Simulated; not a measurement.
Crystals of one structure type (zinc blende) and one family of elements, relaxed and computed with plane-wave PAW LDA.

```
crystal  V (Å³/atom)  highest Γ mode, no LO–TO term (cm⁻¹)
-------  -----------  ------------------------------------
BP             11.32                                   821
BAs            13.25                                   700
GaP            19.59                                   365
GaAs           21.98                                   269
AlAs           22.30                                   358
InP            24.73                                     ?
```

Fit a straight line to ln ω against ln V and predict the withheld value.

Least squares on the 5 shown rows: ln ω = -1.49 × ln V + (10.353), with a scatter of 10 %. For InP this gives 263. The run itself gave 304, above the line by more than the scatter: volume alone doesn't fix the frequency, which also depends on the atoms' masses and the bond stiffness.

All cells were relaxed under the symmetry of their starts (and spin orders); stability against distortions was not tested throughout. Spin–orbit coupling is left out wherever it is not named.

Potentials: the later of the program's two PAW sets.
